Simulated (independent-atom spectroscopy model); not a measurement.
## X-ray fluorescence of Rb₂H₄Pd

Material: Rb₂H₄Pd, density 3.24 g/cm³ (from a cell in the Crystallography Open Database). Calculated with the Sherman equation for a thick sample under monochromatic light: primary fluorescence only, ideal detector. Only a fixed set of main lines is modelled (Kα, Kβ; from Sc Lℓ, Lη, Lα, Lβ1-4,6,15, Lγ1-3; from Gd Mα and Mβ, which are rough), and Siegbahn partners within 80 eV are merged at their weighted mean. Lines under 1 keV or 0.3 % are left out.

Conditions: 17.479 keV photons, incidence 60°, take-off 40° from the surface.

| energy (keV) | assignment | relative intensity | depth (μm) |
| --- | --- | --- | --- |
| 13.375 | Rb Kα1,2 | 100.0 | 25 |
| 14.958 | Rb Kβ1,3 | 17.6 | 28 |
| 15.185 | Rb Kβ2 | 2.0 | 28 |

The depth is the 1/e sampling depth of each line in this geometry.

No peak is listed for H, Pd: its lines are not excited, lie outside the range or fall under the cut.
